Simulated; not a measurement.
HfO₂:
```
CELL_PARAMETERS angstrom
      3.57671     0.00000     0.00000
      0.00000     3.57671     0.00000
      0.00000     0.00000     5.18463
ATOMIC_POSITIONS crystal
  Hf 0.50000 0.50000 0.50000
  Hf 0.00000 0.00000 0.00000
  O  0.00000 0.50000 0.69901
  O  0.00000 0.50000 0.19901
  O  0.50000 0.00000 0.80099
  O  0.50000 0.00000 0.30099
```

Relaxed with HSE06. Special points in fractions of this cell's reciprocal vectors: Γ (0.000, 0.000, 0.000); X (0.000, 0.500, 0.000); M (0.500, 0.500, 0.000); Z (0.000, 0.000, 0.500); R (0.000, 0.500, 0.500); A (0.500, 0.500, 0.500).

Task: List the band energies nearest the valence-band maximum at these points for HSE06 (plane waves, PAW).

Result: In eV from the valence-band maximum; about four levels below and three above (degenerate sets whole), none deeper than 8.9 eV; points with the same levels are listed once.

| k | below | above |
|---|---|---|
| Γ | -0.62 -0.16 -0.08 -0.08 | 6.33 6.40 7.58 |
| X | -1.54 -1.54 -0.18 -0.18 | 6.78 6.78 7.87 7.87 |
| M | -0.85 -0.85 -0.46 -0.46 | 7.35 7.35 7.94 7.94 |
| Z | -0.72 -0.72 0.00 0.00 | 7.11 7.11 7.37 7.37 |
| R | -1.51 -1.51 -1.07 -1.07 | 6.96 6.96 7.33 7.33 |
| A | -1.48 -1.48 -0.01 -0.01 | 7.73 7.73 7.97 7.97 |

Space group P4_2/nmc. This is a known high-temperature phase of the composition, computed here at zero pressure and temperature. The HSE06 relaxation kept the symmetry of its start; whether a distortion lowers the energy is not shown. The run is not spin-polarised. The hybrid was solved on a coarse mesh, the path and, where they were found, the r²SCAN edge points; its band edges are the extreme levels among these. Spin–orbit coupling is left out wherever it is not named.

Potentials: the earlier of the program's two PAW sets. The files were generated under PBE; for other functionals the program regenerates the frozen cores, and for LDA and PBEsol the local potential too.
